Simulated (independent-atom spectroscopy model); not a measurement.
**X-ray reflectivity of MoS₂ / SiO₂ / Si**

Simulated: specular X-ray reflectivity by Parratt recursion with Névot-Croce roughness and Henke factors; no beam divergence or background; θ is the grazing angle of incidence, not 2θ. Photon energy 8047.8 eV; layers from the top.

| layer | density (g/cm³) | thickness (nm) | roughness of its top (nm) |
| --- | --- | --- | --- |
| MoS₂ | 5.04 | 2.33 | 0.78 |
| SiO₂ | 2 | 4.76 | 0.43 |
| Si | 2.33 | substrate | 0.31 |

(θ (°), log₁₀ R): (0.100, -0.02), (0.150, -0.03), (0.200, -0.06), (0.250, -0.84), (0.300, -1.28), (0.350, -1.49), (0.400, -1.64), (0.450, -1.75), (0.500, -1.86), (0.550, -1.98), (0.600, -2.10), (0.650, -2.22), (0.700, -2.36), (0.750, -2.50), (0.800, -2.64), (0.850, -2.79), (0.900, -2.93), (0.950, -3.06), (1.000, -3.18), (1.050, -3.30), (1.100, -3.41), (1.150, -3.52), (1.200, -3.64), (1.250, -3.76), (1.300, -3.89), (1.350, -4.04), (1.400, -4.20), (1.450, -4.39), (1.500, -4.58), (1.550, -4.80), (1.600, -5.03), (1.650, -5.27), (1.700, -5.51), (1.750, -5.72), (1.800, -5.90), (1.850, -6.01), (1.900, -6.05), (1.950, -6.04), (2.000, -6.00), (2.050, -5.95)

The reflectivity stays below one half from 0.25° on. Away from its ends the grid shows 1 minimum deeper than 0.02 in log₁₀ R, and log₁₀ R is -5.9 at 2.05°.
